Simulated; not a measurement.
Li$_{4}$Nb$_{6}$O$_{18}$Zn:
```
CELL_PARAMETERS angstrom
      5.16341     0.00000     0.00000
     -2.58171     4.47165     0.00000
      0.00000     0.00000    13.89371
ATOMIC_POSITIONS crystal
  Li 0.66667 0.33333 0.55809
  Li 0.33333 0.66667 0.38769
  Li 0.33333 0.66667 0.88239
  Li 0.00000 0.00000 0.72251
  Nb 0.33333 0.66667 0.16303
  Nb 0.66667 0.33333 0.33916
  Nb 0.00000 0.00000 0.50400
  Nb 0.33333 0.66667 0.66903
  Nb 0.66667 0.33333 0.83634
  Nb 0.00000 0.00000 0.99409
  O  0.05655 0.73991 0.10466
  O  0.68336 0.94345 0.10466
  O  0.00819 0.37048 0.27295
  O  0.26009 0.31664 0.10466
  O  0.36229 0.99181 0.27295
  O  0.62952 0.63771 0.27295
  O  0.70472 0.04719 0.43691
  O  0.34247 0.29528 0.43691
  O  0.67603 0.71380 0.60232
  O  0.95281 0.65753 0.43691
  O  0.03777 0.32397 0.60232
  O  0.28620 0.96223 0.60232
  O  0.37438 0.38179 0.76744
  O  0.00741 0.62562 0.76744
  O  0.33390 0.03461 0.93000
  O  0.61821 0.99259 0.76744
  O  0.70071 0.66610 0.93000
  O  0.96539 0.29929 0.93000
  Zn 0.00000 0.00000 0.21722
```

Relaxed with r²SCAN. Special points in fractions of this cell's reciprocal vectors: Γ (0.000, 0.000, 0.000); M (0.500, 0.000, 0.000); K (0.333, 0.333, 0.000); A (0.000, 0.000, 0.500); L (0.500, 0.000, 0.500); H (0.333, 0.333, 0.500); H2 (0.333, 0.333, -0.500).

**Question.** List the band energies nearest the valence-band maximum at these points for plane-wave PAW r²SCAN.

**Answer.** In eV from the valence-band maximum; about four levels below and three above (degenerate sets whole), none deeper than 8.9 eV; points with the same levels are listed once.

| k | below | above |
|---|---|---|
| Γ | -0.16 -0.16 -0.02 -0.02 | 3.61 3.61 3.91 |
| M | -0.38 -0.27 -0.18 -0.10 | 3.62 3.90 3.99 |
| K | -0.39 -0.26 -0.18 -0.08 | 3.73 3.76 3.79 |
| A | -0.16 -0.16 0.00 0.00 | 3.69 3.69 3.92 |
| L | -0.35 -0.25 -0.20 -0.10 | 3.64 3.90 4.01 |
| H | -0.34 -0.29 -0.23 -0.11 | 3.78 3.84 3.89 |

Space group P3. The start of the workflow was typed in or built on a structure type; neither database checked (COD, Materials Project) lists it. Its standing as an ambient phase is unchecked. The cell was relaxed with r²SCAN under the symmetry of its start; its stability against distortions is not shown here. The run is not spin-polarised. Scalar-relativistic: spin–orbit coupling is off unless named, which matters more the heavier the elements.

Potentials: the later of the program's two PAW sets.
